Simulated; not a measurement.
Starting cell, TaC (rock salt):

```
CELL_PARAMETERS angstrom
      0.00000     4.47589     4.47589
      2.23794     0.00000     2.23794
      2.23794     2.23794     0.00000
ATOMIC_POSITIONS crystal
  C  0.00000 0.00000 0.00000
  C  0.50000 0.00000 0.00000
  Ta 0.25000 0.50000 0.50000
  Ta 0.75000 0.50000 0.50000
```

The atoms are displaced by Q × the pattern below (from a DFPT mode at L = (0.5, 0.0, 0.0), largest move 1; Q in Å), at fixed cell. (q is in reciprocal vectors of the primitive cell; the cell shown is doubled to hold the pattern.)

```json
[
 {"atom": "Ta3", "x": "0.577", "y": "-0.577", "z": "-0.577"},
 {"atom": "Ta4", "x": "-0.577", "y": "0.577", "z": "0.577"}
]
```

Atoms not listed stay in place.

Level of theory: PBE (plane waves to 420 eV, PAW, scalar-relativistic). k mesh 9×18×18 (Γ-centred), Fermi-Dirac smearing 0.05 eV. E stands for the smeared free energy. With partly filled bands, energies and forces of such displacements shift with the k mesh and the smearing. Spin-orbit coupling is left out, though Ta is heavy. TaC is run without spin polarisation. TaC was relaxed with its symmetry unable to fall. The PAW data are the program's earlier set. The zero of ΔE is the undisplaced structure. The last digit holds for this mesh only.

```
Q (Å)    ΔE (meV/cell)
-------  -------------
-0.2800         2111.0
-0.2333         1360.4
-0.1867          783.2
-0.1400       withheld
-0.0933          134.5
-0.0467           23.1
0.0000             0.0
0.0467            23.1
0.0933           134.5
0.1400        withheld
0.1867           783.2
0.2333          1360.4
0.2800          2111.0
```

Problem. Fit an even polynomial form (powers 2, 4, 6) to the given rows and predict ΔE at Q = 0.1400.

Solution. Least squares on the 11 given rows: ΔE = (13810)·Q² + (299600)·Q⁴ + (-1690000)·Q⁶, in meV/cell with Q in Å; root-mean-square residual 6.79 meV/cell. At 0.1400 the fit gives 373.0 meV/cell; the calculation gives 379.4 meV/cell, so the interpolation is off by -6.4 (-1.7 %). The quadratic term alone would give 270.7 meV/cell.

(For displaced atoms, the force is minus the slope of the energy, and its curvature is a force constant, which sets phonon frequencies.)
